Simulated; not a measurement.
Two inputs for RbSb4F13

Cell: a structure deposited in the COD, its atoms then relaxed with PBE in this cell.

```
CELL_PARAMETERS angstrom
-4.81750 4.81750 3.28150
4.81750 -4.81750 3.28150
4.81750 4.81750 -3.28150
ATOMIC_POSITIONS crystal
Rb 0.50000 0.50000 0.00000
Sb 0.00631 0.27713 0.28344
Sb 0.27713 0.99369 0.27081
Sb 0.99369 0.72287 0.71656
Sb 0.72287 0.00631 0.72919
F 0.00000 0.00000 0.00000
F 0.56144 0.87656 0.43800
F 0.87656 0.43856 0.31512
F 0.43856 0.12344 0.56200
F 0.12344 0.56144 0.68488
F 0.43015 0.33456 0.32077
F 0.33456 0.01379 0.90441
F 0.01379 0.10938 0.67923
F 0.10938 0.43015 0.09559
F 0.56985 0.66544 0.67923
F 0.66544 0.98621 0.09559
F 0.98621 0.89062 0.32077
F 0.89062 0.56985 0.90441
```

Atoms are numbered from 1 in the order listed; like atoms form one site, named after its first atom.

Reference run. Computed with an electronic-structure code: DFT, PBE, plane waves and PAW, scalar-relativistic, 420 eV cutoff, Γ-centred 4×4×4 k-points, Fermi–Dirac smearing 0.02 eV.

**Question.** The input is changed as follows: `total_charge`: not typed → 4; `scf.max_iter`: not typed → 50. What happens to V_zz (10²¹ V/m²) and η?

**Answer.** 

```
site  atom  V_zz reference  η reference  V_zz changed  η changed
  Rb     1           -2.19         0.00         -0.74       0.00
  Sb     2           -31.7         0.15        -11.36       0.43
  F6     6           -7.58         0.00        -13.65       0.00
  F7     7           10.60         0.23         19.38       0.01
 F11    11           11.69         0.26         17.54       0.45
```

The largest change of V_zz is on Sb, from -31.7 to -11.36. In per cent, |V_zz| changes by -66 on Rb, -64 on Sb, +50 to +83 on F (all sites that start above 2). Where |V_zz| stays above 0.1, η moves most on Sb, from 0.15 to 0.43. The changed cell holds a charge of +4 on a uniform background, so it isn't the neutral crystal. At these positions, which the reference run relaxed to, the changed run has forces up to 1.5 eV/Å, so its atoms aren't at their own equilibrium. The gap no longer holds the Fermi energy in the changed run, so its gradients also hang on the k-mesh and the smearing. The changed input holds a charge that the system can't hold, so its numbers aren't properties of the crystal.

On the reference run: Without spin–orbit coupling (the program notes it for Rb and Sb) the gradients can shift by some per cent, and by up to a factor of two, as the program warns. With these PAW files V_zz is typically within 2 to 3 % of all-electron values, but misses above 10 % occur on Sb.

Of two timed runs behind this (inputs of 18 atoms), the shorter took 53 s of wall time and the longer 3.1 min, on one thread of Arm Neoverse V2. Launch command: `dft run input.yaml --threads 1 --pin off --max-ram 3072MiB --backend cpu --events-out ev --progress --plain --runs-dir out`. The hosts were shared with other jobs. The program was a development build.
